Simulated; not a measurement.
LaAs:
```cif
data_AsLa
_chemical_formula_sum 'La1 As1'
_space_group_name_H-M_alt 'P 1'
_space_group_IT_number 1
_cell_length_a 4.32057
_cell_length_b 4.32057
_cell_length_c 4.32057
_cell_angle_alpha 60.000
_cell_angle_beta 60.000
_cell_angle_gamma 60.000
loop_
_space_group_symop_operation_xyz
  'x, y, z'
loop_
_atom_site_label
_atom_site_type_symbol
_atom_site_fract_x
_atom_site_fract_y
_atom_site_fract_z
_atom_site_occupancy
La1 La 0.00000 0.00000 0.00000 1
As1 As 0.50000 0.50000 0.50000 1
```

Relaxed with PBEsol.

Question: Decompose the optical modes at the zone centre into irreducible representations, and say which are infrared and Raman allowed.

Answer: Point group m-3m: Γ_opt = T1u. Infrared: T1u. Raman: none.

Question: Assign frequencies (DFPT, PBEsol in a plane-wave PAW code).

Answer: T1u 131 cm⁻¹.

Space group Fm-3m (rock salt). The workflow started from a Materials Project entry (that database holds measured and hypothetical structures alike); the Crystallography Open Database files this formula in space group No. 225, but the cells were not matched. Its standing as an ambient phase is unchecked. Symmetry was held in the PBEsol relaxation; of distortions, only those at the zone centre were tested. As this level gives no gap, phonon frequencies hold no LO–TO term and depend on the k-mesh and smearing (Fermi–Dirac, 0.1 eV here). Scalar-relativistic: spin–orbit coupling is off unless named, which matters more the heavier the elements.

Potentials: the later of the program's two PAW sets.
